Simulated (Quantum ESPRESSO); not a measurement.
Field gradients of Li6MgBr8 from the PAW reconstruction of the field gradient on a scalar-relativistic PBE ground state (a modified build of Quantum ESPRESSO, JTH datasets). The input of pw.x:

```
&CONTROL
  calculation = 'scf'
  prefix = 'x'
  pseudo_dir = './pseudo'
  outdir = './out'
  tprnfor = .true.
/
&SYSTEM
  ibrav = 0
  nat = 15
  ntyp = 3
  ecutwfc = 40
  ecutrho = 160
  occupations = 'fixed'
  nbnd = 46
/
&ELECTRONS
  conv_thr = 1e-11
/
ATOMIC_SPECIES
Li 6.940 Li.GGA_PBE-JTH.UPF
Mg 24.305 Mg.GGA_PBE-JTH.UPF
Br 79.904 Br.GGA_PBE-JTH.UPF
CELL_PARAMETERS angstrom
   -0.000000000000     5.513807150000     5.350030700000
    5.513807150000    -0.000000000000     5.350030700000
    5.513807150000     5.513807150000     0.000000000000
ATOMIC_POSITIONS crystal
Li    -0.000000000000     0.500000000000     0.000000000000
Li     0.500000000000     0.000000000000    -0.000000000000
Li     0.500000000000     0.000000000000     0.500000000000
Li     0.000000000000     0.500000000000     0.500000000000
Li     0.000000000000    -0.000000000000     0.500000000000
Li     0.500000000000     0.500000000000     0.000000000000
Mg     0.000000000000     0.000000000000    -0.000000000000
Br     0.250000000000     0.250000000000     0.250000000000
Br     0.750000000000     0.750000000000     0.750000000000
Br     0.243205260000     0.756794740000     0.243205260000
Br     0.756794740000     0.243205260000     0.756794740000
Br     0.243205260000     0.756794740000     0.756794740000
Br     0.756794740000     0.243205260000     0.243205260000
Br     0.248492741900     0.248492741900     0.751507258100
Br     0.751507258100     0.751507258100     0.248492741900
K_POINTS automatic
4 4 4 0 0 0
```
The cell was made here from a computed Materials Project entry: strained by -2 % along the cube axis and by +1 % across it, atoms relaxed (PBE without dispersion, pw.x of Quantum ESPRESSO, symmetry kept). The parent is Li6MgBr8 in Fm-3m; whether this form has been observed was not checked. Stability against distortions was not tested.

Vzz is the sum of three terms, each taken along its main axis: the smooth valence density, the ions (nucleus and frozen core) with the augmentation charges of all other spheres, and the all-electron minus smooth density in the atom's own sphere. The split hangs on the datasets.  Cores are frozen. Against all-electron runs on small test molecules, this scheme's |Vzz| missed by −5 % on Br. Mg had no test against all-electron runs.

| site | smooth valence density | ions and other spheres | own sphere | Vzz (a.u.) |
|---|---|---|---|---|
| Mg (atom 7) | -0.007 | 0.005 | [?] | [?] |
| Br1 (atoms 8, 9) | -0.005 | 0.006 | [?] | [?] |
| Br2 (atoms 10, 11, 12, 13) | 0.003 | 0.001 | [?] | [?] |
| Br3 (atoms 14, 15) | -0.001 | 0.006 | [?] | [?] |

Q: Fill in the missing entries.

A: 
- Mg (atom 7), own sphere: -0.020
- Mg (atom 7), Vzz (a.u.): -0.021
- Br1 (atoms 8, 9), own sphere: 0.043
- Br1 (atoms 8, 9), Vzz (a.u.): 0.044
- Br2 (atoms 10, 11, 12, 13), own sphere: 0.129
- Br2 (atoms 10, 11, 12, 13), Vzz (a.u.): 0.133
- Br3 (atoms 14, 15), own sphere: 0.142
- Br3 (atoms 14, 15), Vzz (a.u.): 0.147
